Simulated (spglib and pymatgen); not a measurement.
```cif
data_Ca4Se4
_chemical_formula_sum 'Ca4 Se4'
_space_group_name_H-M_alt 'Fm-3m'
_space_group_IT_number 225
_space_group_name_Hall '-F 4 2 3'
_cell_length_a 5.94048
_cell_length_b 5.94048
_cell_length_c 5.94048
_cell_angle_alpha 90.000
_cell_angle_beta 90.000
_cell_angle_gamma 90.000
loop_
_atom_site_label
_atom_site_type_symbol
_atom_site_symmetry_multiplicity
_atom_site_Wyckoff_symbol
_atom_site_fract_x
_atom_site_fract_y
_atom_site_fract_z
_atom_site_occupancy
Ca1 Ca 4 a 0.00000 0.00000 0.00000 1
Se1 Se 4 b 0.50000 0.50000 0.50000 1
```

Problem. Treat the ions as point charges Ca +2, Se -2: what are the Madelung potentials and the lattice sum per formula unit?

Solution. Ewald energy -33.89 eV per CaSe (-3270 kJ/mol). Potentials: Ca (4a) -16.94 V, Se (4b) 16.94 V (zero of potential: the cell average). This is the point-charge term alone, without repulsion, polarisation or covalency.

Coordinates from mp-1415 of the Materials Project (computed, not measured). Worked out with spglib and pymatgen to 0.01 Å.
